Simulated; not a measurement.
A run. Input:

Input:
```yaml
crystal:
  lattice:
    - [-2.4627113438, 2.4627113438, 4.8589627392]
    - [2.4627113438, -2.4627113438, 4.8589627392]
    - [2.4627113438, 2.4627113438, -4.8589627392]
  atoms:
    - { symbol: V, position: [0.0, 0.0, 0.0] }
    - { symbol: Ag, position: [0.75, 0.25, 0.5] }
    - { symbol: Ag, position: [0.25, 0.75, 0.5] }
    - { symbol: Ag, position: [0.5, 0.5, 0.0] }
    - { symbol: O, position: [0.6949049116, 0.1004824574, 0.0] }
    - { symbol: O, position: [0.8995175426, 0.8995175426, 0.5944224542] }
    - { symbol: O, position: [0.1004824574, 0.6949049116, 0.0] }
    - { symbol: O, position: [0.3050950884, 0.3050950884, 0.4055775458] }
kpoints:
  mp_grid: { grid: [8, 8, 8] }
basis: { xc_grid: 2 }
hamiltonian:
  xc: pbesol
  pseudopotentials: { kind: paw }
scf:
  occupations: { method: gaussian, width: 0.01 }
relax:
  f_tol: 0.002
  max_steps: 60
  cell: { stress_tol: 0.015 }
output: { eigenvalues: true }
```

Output (shortened):

```
Pseudopotential: V, paw, valence charge 13
Pseudopotential: Ag, paw, valence charge 19
Pseudopotential: O, paw, valence charge 6
Functional definition: PBEsol
Crystal: 8 atoms, lattice volume = 117.877 Å³
Basis set: ecut = 420 eV, 2301 PW (Γ), exchange–correlation on 80×80×80 points (8 copies of the dense FFT grid, shifted against one another)
Bands: 57, of which v1, the nominal top of the filled ones, is band 47 counted from 1 (46 counted from 0)
Symmetry: 8 space group operations
Space group: I-42m (ITA 121), of the structure as read, at distance tolerance 4.9e-5 Å
k-points: 59 of 512 (time reversal used)
SCF iter   1: F=—  HF=-27693.618771 eV  |F-HF|=—  |Δ(HF+E_count)|=         —  Δρ=1.55e-2  dr2=2.64e-1  ethr=1.77e-3  ⟨swp⟩=6.0  Hψ=11134  notcnv=0  defer=18
preconditioner: auto → Resta (q_TF=auto, 2.627 Å⁻¹)
SCF iter   2: F=—  HF=-27693.587622 eV  |F-HF|=—  |Δ(HF+E_count)|=   3.11e-2  Δρ=1.10e-2  dr2=1.57e-1  ethr=2.81e-4  ⟨swp⟩=2.0  Hψ=5802  notcnv=0  defer=130
SCF iter   3: F=—  HF=-27693.569600 eV  |F-HF|=—  |Δ(HF+E_count)|=   1.80e-2  Δρ=2.75e-3  dr2=1.02e-2  ethr=1.67e-4  ⟨swp⟩=2.0  Hψ=4482  notcnv=0  defer=130
SCF iter   4: F=—  HF=-27693.568070 eV  |F-HF|=—  |Δ(HF+E_count)|=   1.53e-3  Δρ=9.84e-4  dr2=1.17e-3  ethr=1.08e-5  ⟨swp⟩=2.6  Hψ=5347  notcnv=0  defer=130
SCF iter   5: F=—  HF=-27693.568135 eV  |F-HF|=—  |Δ(HF+E_count)|=   6.48e-5  Δρ=2.92e-4  dr2=1.07e-4  ethr=1.24e-6  ⟨swp⟩=2.1  Hψ=5237  notcnv=0  defer=130
SCF iter   6: F=—  HF=-27693.568149 eV  |F-HF|=—  |Δ(HF+E_count)|=   1.44e-5  Δρ=1.15e-4  dr2=1.43e-5  ethr=1.14e-7  ⟨swp⟩=2.1  Hψ=4827  notcnv=0  defer=130
SCF iter   7: F=—  HF=-27693.568167 eV  |F-HF|=—  |Δ(HF+E_count)|=   1.83e-5  Δρ=2.97e-5  dr2=1.02e-6  ethr=1.52e-8  ⟨swp⟩=2.1  Hψ=4909  notcnv=0  defer=130
SCF iter   8: F=-27693.568168 eV  HF=-27693.568168 eV  |F-HF|=2.76e-8  |Δ(HF+E_count)|=   7.27e-7  Δρ=6.68e-6  dr2=5.65e-8  ethr=1.06e-10  ⟨swp⟩=6.9  Hψ=12971  notcnv=0
SCF 1 converged in 8 iterations: F = -27693.568168 eV  dr2 = 5.65e-8
relax step   1: F+E_penalty+E_count = -27693.56816805 eV  Δ(F+E_penalty+E_count) = +0.000e0 eV  max|allowed force component| = 3.534e-4 eV/Å  Δτ_max = 0.0000 Å  P = -0.003 GPa  Ω = 117.877 Å³  (8 SCF iters, dr2 threshold 1.00e-7 eV, accepted)
Crystal: 8 atoms, lattice volume = 117.877 Å³
iter 1 solved again at ethr=2.34e-7 eV; its pass at ethr=3.10e-3 eV (dr2=2.20e-4 eV) is discarded
SCF iter   1: F=—  HF=-27693.568174 eV  |F-HF|=—  |Δ(HF+E_count)|=         —  Δρ=6.70e-6  dr2=5.61e-8  ethr=2.34e-7  ⟨swp⟩=3.2  Hψ=19337  notcnv=0
preconditioner: auto → Resta (q_TF=auto, 2.627 Å⁻¹)
SCF iter   2: F=—  HF=-27693.568168 eV  |F-HF|=—  |Δ(HF+E_count)|=   5.93e-6  Δρ=4.68e-6  dr2=3.22e-8  ethr=5.97e-11  ⟨swp⟩=2.0  Hψ=5368  notcnv=0
SCF iter   3: F=—  HF=-27693.568168 eV  |F-HF|=—  |Δ(HF+E_count)|=   1.56e-8  Δρ=4.41e-6  dr2=2.70e-8  ethr=3.43e-11  ⟨swp⟩=2.1  Hψ=4026  notcnv=0
SCF iter   4: F=—  HF=-27693.568168 eV  |F-HF|=—  |Δ(HF+E_count)|=   8.26e-9  Δρ=1.27e-6  dr2=2.82e-9  ethr=2.87e-11  ⟨swp⟩=2.0  Hψ=3765  notcnv=0
SCF iter   5: F=—  HF=-27693.568168 eV  |F-HF|=—  |Δ(HF+E_count)|=   1.38e-9  Δρ=5.14e-7  dr2=3.32e-10  ethr=3.00e-12  ⟨swp⟩=2.0  Hψ=4847  notcnv=0
SCF iter   6: F=—  HF=-27693.568168 eV  |F-HF|=—  |Δ(HF+E_count)|=  1.31e-10  Δρ=1.77e-7  dr2=4.44e-11  ethr=1.00e-12  ⟨swp⟩=1.0  Hψ=3363  notcnv=0
SCF iter   7: F=-27693.568168 eV  HF=-27693.568168 eV  |F-HF|=3.64e-12  |Δ(HF+E_count)|=  2.18e-11  Δρ=6.59e-8  dr2=4.95e-12  ethr=1.00e-12  ⟨swp⟩=4.0  Hψ=13717  notcnv=0
SCF 2 converged in 7 iterations: F = -27693.568168 eV  dr2 = 4.95e-12
relax step   2: F+E_penalty+E_count = -27693.56816807 eV  Δ(F+E_penalty+E_count) = -2.054e-8 eV  max|allowed force component| = 3.493e-4 eV/Å  Δτ_max = 0.0000 Å  P = -0.003 GPa  Ω = 117.877 Å³  stress off target by 3.17e-3 GPa  SCF on the basis re-selected at …
basis re-selected at this cell: Δ(F+E_penalty+E_count) = -2.054e-8 eV, ΔP = +0.000 GPa vs the last step
the relaxation is at rest under the 8 symmetry operations that the run kept from its start: a minimum is not shown …
SCF converged after 7 iterations
Free energy (F): -27693.568168 eV
Harris-Foulkes:  -27693.568168 eV  (|F-HF|=3.64e-12)
Internal energy: -27693.568168 eV  (E = F + TS)
E sigma→0 (E₀):  -27693.568168 eV
Fermi energy:    9.567040 eV
--- Per-component energies (eV) ---
  E_band       = -1272.173750
  E_kinetic    = 2613.658872
  E_local      = -10987.765348  (includes V_loc(G=0)·N_el)
  E_nonlocal   = 404.468495
  E_hartree    = 4754.569479
  E_xc         = -963.224518
  E_vxc        = -1230.227261  (∫ρ·V_xc dr)
  E_paw        = -13204.885927  (= ΣΔE_a)
  E_vpaw       = -1581.458444  (= ΣTr[D̂ρ^β])
  E_aug_tail   = 0.010997  (compensation charges beyond the density's cutoff)
  E_ewald      = -10311.659268
  E_core_change = 1.259048  (= ΣΔE_core)
  E_smearing   =  0.000000  (= −TS)
  E_closure    = 0.000000  (closes the sum)
  Σ components = -27693.568168   (vs F -27693.568168, Δ=0.00e0)
  [band-id]    e_kinetic+e_local+e_nonlocal+2·e_hartree+e_vxc+e_vpaw+e_augmentation_tail = -1272.173730   (vs E_band -1272.173750, Δ=2.04e-5)
--- Forces (eV/Å), atoms counted from 1 ---
  atom   1  V      0.00000000     0.00000000     0.00000000
  atom   2  Ag     0.00000000     0.00000000     0.00000000
  atom   3  Ag     0.00000000     0.00000000     0.00000000
  atom   4  Ag     0.00000000     0.00000000     0.00000000
  atom   5  O     -0.00013909     0.00013909     0.00034934
  atom   6  O      0.00013909     0.00013909    -0.00034934
  atom   7  O      0.00013909    -0.00013909     0.00034934
  atom   8  O     -0.00013909    -0.00013909    -0.00034934
  max |Σ_I F_I| component: 4.64e-17 eV/Å
--- Stress (GPa, compression-positive) ---
       -0.003169       0.000000       0.000000
        0.000000      -0.003169       0.000000
        0.000000       0.000000      -0.002604
  P = ⅓ Tr σ = -0.0030 GPa (-0.030 kbar)
--- Band table (eV; the first three rows and the last of 59) ---
  k-point 0: bands = ["-80.3673", "-80.3518", "-80.3512", "-55.0600", "-43.9901", "-43.9220", "-43.9220", "-43.9141", "-43.9141", "-43.8889", "-43.8889", "-43.8871", "-43.8858", "-29.1403", "-29.1373", "-29.1373", "-8.6613", "-8.0496", "-8.0381", "-8.0381", …
  k-point 1: bands = ["-80.3673", "-80.3517", "-80.3513", "-55.0600", "-43.9901", "-43.9220", "-43.9207", "-43.9153", "-43.9140", "-43.8899", "-43.8889", "-43.8870", "-43.8849", "-29.1403", "-29.1374", "-29.1373", "-8.6294", "-8.0568", "-8.0493", "-8.0485", …
  k-point 2: bands = ["-80.3673", "-80.3516", "-80.3514", "-55.0600", "-43.9901", "-43.9221", "-43.9183", "-43.9176", "-43.9137", "-43.8915", "-43.8891", "-43.8868", "-43.8837", "-29.1403", "-29.1375", "-29.1375", "-8.5518", "-8.0964", "-8.0738", "-8.0552", …
  k-point 58: bands = ["-80.3673", "-80.3518", "-80.3512", "-55.0600", "-43.9898", "-43.9224", "-43.9224", "-43.9138", "-43.9138", "-43.8887", "-43.8887", "-43.8875", "-43.8858", "-29.1405", "-29.1373", "-29.1373", "-8.5475", "-8.1529", "-8.0371", "-8.0371", …
--- Relaxed structure (1 steps of the walk, 1 accepted, 1 SCFs on fresh bases) ---
  F+E_penalty+E_count = -27693.56816807 eV   max|allowed force component| = 3.493e-4 eV/Å   (the final SCF, on the basis selected at the relaxed cell)
  cell:  # Å, volume = 117.8774 Å³
    - [-2.4627113438, 2.4627113438, 4.8589627392]
    - [2.4627113438, -2.4627113438, 4.8589627392]
    - [2.4627113438, 2.4627113438, -4.8589627392]
  atoms:
    - { symbol: V, position: [0.0, 0.0, 0.0] }
    - { symbol: Ag, position: [0.7499999999999999, 0.25, 0.49999999999999994] }
    - { symbol: Ag, position: [0.25, 0.7499999999999999, 0.49999999999999994] }
    - { symbol: Ag, position: [0.49999999999999994, 0.49999999999999994, 0.0] }
    - { symbol: O, position: [0.6949049116, 0.10048245739999995, 0.0] }
    - { symbol: O, position: [0.8995175425999999, 0.8995175425999999, 0.5944224542] }
    - { symbol: O, position: [0.10048245739999995, 0.6949049116, 0.0] }
    - { symbol: O, position: [0.3050950884, 0.3050950884, 0.4055775458] }
```

Cost: very roughly 2.2 core-minutes on shared cores.

The workflow started from a Materials Project entry (that database holds measured and hypothetical structures alike); the Crystallography Open Database files this formula in space group No. 121, but the cells were not matched. Its standing as an ambient phase is unchecked. Symmetry was held in the PBEsol relaxation; its stability against distortions is not shown here. The run is not spin-polarised. No Hubbard U is applied. Spin–orbit coupling is left out wherever it is not named.

Potentials: the later of the program's two PAW sets.

The program is a plane-wave DFT code.
